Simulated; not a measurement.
TaAs (NbAs type, space group I4_1md)

```
CELL_PARAMETERS angstrom
     -1.73153     1.73153     5.86650
      1.73153    -1.73153     5.86650
      1.73153     1.73153    -5.86650
ATOMIC_POSITIONS crystal
  Ta 0.99912 0.99912 0.00000
  Ta 0.74912 0.24912 0.50000
  As 0.41688 0.41688 0.00000
  As 0.16688 0.66688 0.50000
```

In this cell atom 2 (Ta, nearest neighbour As at 2.622 Å; its periodic images, 3.46 Å or more away, move with it) is moved by s along Cartesian x, unit vector (1.000, 0.000, 0.000); all other atoms and the cell stay fixed.

Method: PBE (plane waves to 420 eV, PAW, scalar-relativistic). k mesh 15×15×15 (Γ-centred), Fermi-Dirac smearing 0.05 eV. The energy includes the smearing's −TS. With partly filled bands, energies and forces of such displacements shift with the k mesh and the smearing. At this level the bands of TaAs touch or barely overlap. Spin-orbit coupling is left out, though Ta is heavy. TaAs is run without spin polarisation. TaAs was relaxed with its symmetry unable to fall. The zero of ΔE is the undisplaced structure. The last digit holds for this mesh only.

```
s (Å)   ΔE (meV/cell)
------  -------------
-0.790         3674.3
-0.632         2411.2
-0.474       withheld
-0.316          586.7
-0.158          140.9
0.000             0.0
0.158           140.9
0.316           586.7
0.474        withheld
0.632          2411.2
0.790          3674.3
```

Question: Fit an even polynomial form (powers 2, 4, 6) to the given rows and predict ΔE at s = 0.474.

Answer: Least squares on the 9 given rows: ΔE = (5714)·s² + (1752)·s⁴ + (-2363)·s⁶, in meV/cell with s in Å; root-mean-square residual 1.41 meV/cell. At 0.474 the fit gives 1345.4 meV/cell; the calculation gives 1352.3 meV/cell, so the interpolation is off by -6.9 (-0.5 %). The quadratic term alone would give 1283.8 meV/cell.

(A displaced cell: forces are minus the slopes of the energy, force constants its curvatures, and phonons follow from these.)
